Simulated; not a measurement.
According to LDA in a plane-wave PAW code, Mo₂N in the anti-anatase structure (I4_1/amd) relaxes to a = 4.191 Å, c = 7.907 Å. N has 6 nearest neighbours from 2.06 Å (octahedral). Its formation energy from the elements is -0.53 eV/atom, with no fitted shifts.

Electronic character: metallic (no gap).

The bulk modulus is 327 GPa. The highest mode at Γ lies at 654 cm^-1.

The first step of the workflow began from a Materials Project structure, measured or hypothetical; the Crystallography Open Database files this formula in space group No. 141, but the cells were not matched. Whether it is the stable phase at ambient conditions was not checked. The cell was relaxed with LDA under the symmetry of its start; phonons show weakly imaginary modes. The run is not spin-polarised. As this level gives no gap, phonon frequencies hold no LO–TO term and depend on the k-mesh and smearing (Fermi–Dirac, 0.1 eV here). The references are the lowest solids computed at this level, not always the standard phases (solids in place of the gases). Scalar-relativistic: spin–orbit coupling is off unless named, which matters more the heavier the elements.

Potentials: the earlier of the program's two PAW sets. The files were generated under PBE; for other functionals the program regenerates the frozen cores, and for LDA and PBEsol the local potential too.
